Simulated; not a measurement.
Here is the system:

BN (space group P6_3/mmc)

Space group P6₃/mmc (No. 194); a = b = 2.5043 Å, c = 7.0354 Å, α = β = 90.00°, γ = 120.00°

| atom | site | symmetry | x | y | z |
|---|---|---|---|---|---|
| B | 2c | -6m2 | 0.3333 | 0.6667 | 0.2500 |
| N | 2d | -6m2 | 0.6667 | 0.3333 | 0.2500 |

Equation-of-state scan: isotropic scaling of the cell above, V₀ being its volume. Symmetry pins the atoms to their sites.

Method: PBEsol (plane waves to 420 eV, PAW, scalar-relativistic). k mesh 15×15×5 (Γ-centred), Fermi-Dirac smearing 0.05 eV. E stands for the smeared free energy. Compression counts positive. With the shape held, the modulus is that of even scaling; a crystal free to change shape is softer. BN was relaxed with its symmetry unable to fall. The relaxation of BN began in Pnma and ended in this group. The zero of ΔE is the relaxed starting cell.

The scan covers V/V₀ from 0.900 to 1.100 in 11 points.

**Question.** What is ΔE at V/V₀ = 1.100?

**Answer.** 58.9 meV/atom.

**Question.** What pressure does the cell carry at V/V₀ = 0.900?

**Answer.** 29.0 GPa.

**Question.** What is ΔE at V/V₀ = 0.900?

**Answer.** 80.0 meV/atom.

(A scan under strain: stresses follow from slopes of the energy per volume, elastic moduli from its curvatures.)
